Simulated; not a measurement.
A generated cell, not matched to a known phase here, of Ba2MoO4: I4/mmm (No. 139), tI14; a = b = 3.964 Å, c = 13.457 Å, α = β = γ = 90.00°; Ba 4e (0.000, 0.000, 0.352); Mo 2a (0.000, 0.000, 0.000); O 4c (0.000, 0.500, 0.000); O 4e (0.000, 0.000, 0.155). Calculation: PBEsol (plane waves to 420 eV, PAW, scalar-relativistic). Element references, the lowest calculated here: Mo (Im-3m), Ba (Im-3m), O (C2/m, ferromagnetic, forced by one molecule a cell; α-O2 is antiferromagnetic); gases are represented by their molecular solids.

Estimate the formation energy of this I4/mmm form of Ba2MoO4 from the elements that PBEsol returns for this input.

-2.55 eV/atom.

A lower structure of this composition may exist, and whether it forms at all is not checked here.

Static energies, no anion corrections, no zero-point energy. Values are rounded to 0.01 eV/atom. Not shown to be the ambient phase of their composition (a lower form may be missing, and a cell relaxed within its start's symmetry can be a saddle point): Ba2MoO4 (I4/mmm). The compounds carry no spin polarisation. The d or f electrons are treated with no Hubbard U.
